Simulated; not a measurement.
Starting cell, CoPtO2 (delafossite type, space group R-3m):

```yaml
crystal:
  lattice:
    - [1.40441, 0.81084, 5.90540]
    - [-1.40441, 0.81084, 5.90540]
    - [0.00000, -1.62167, 5.90540]
  atoms:
    - { symbol: Pt, position: [0.00000, 0.00000, 0.00000] }
    - { symbol: Co, position: [0.50000, 0.50000, 0.50000] }
    - { symbol: O, position: [0.11223, 0.11223, 0.11223] }
    - { symbol: O, position: [0.88777, 0.88777, 0.88777] }
```

Scan: atom 1 (Pt, nearest neighbour O at 1.988 Å; its periodic images, 2.8 Å or more away, move with it) is displaced along Cartesian [111], direction (0.577, 0.577, 0.577) in Cartesian axes, by s. The other atoms stay.

Computed with PBEsol (plane waves to 420 eV, PAW, scalar-relativistic). k mesh 14×14×14 (Γ-centred), Fermi-Dirac smearing 0.05 eV. Energies are smeared free energies. With partly filled bands, energies and forces of such displacements shift with the k mesh and the smearing. On this mesh the relaxed cell isn't quite at rest: it carries a pressure of 0.2 GPa (compression positive) at the zero of the scan. CoPtO2 is run without spin polarisation and with no Hubbard U. CoPtO2, usually written PtCoO2, is a known metallic delafossite; the cell here is the prototype relaxed by calculation, not a measured one. CoPtO2 was relaxed with its symmetry unable to fall. Spin-orbit coupling is left out, though Pt is heavy. ΔE is measured from the undisplaced structure. The last digit holds for this mesh only.

```
s (Å)   ΔE (meV/cell)
------  -------------
-0.400       withheld
-0.320          676.8
-0.240          387.3
-0.160          174.2
-0.080           43.9
0.000             0.0
0.080            43.9
0.160           174.2
0.240           387.3
0.320           676.8
0.400        withheld
```

Task: Fit an even polynomial form (powers 2, 4) to the given rows and predict ΔE at s = -0.400.

Result: Least squares on the 9 given rows: ΔE = (6871)·s² + (-2554)·s⁴, in meV/cell with s in Å; root-mean-square residual 0.02 meV/cell. At -0.400 the fit gives 1034.0 meV/cell; the calculation gives 1033.9 meV/cell, so the extrapolation is off by 0.1 (+0.0 %). The quadratic term alone would give 1099.4 meV/cell.

(A displaced cell: forces are minus the slopes of the energy, force constants its curvatures, and phonons follow from these.)
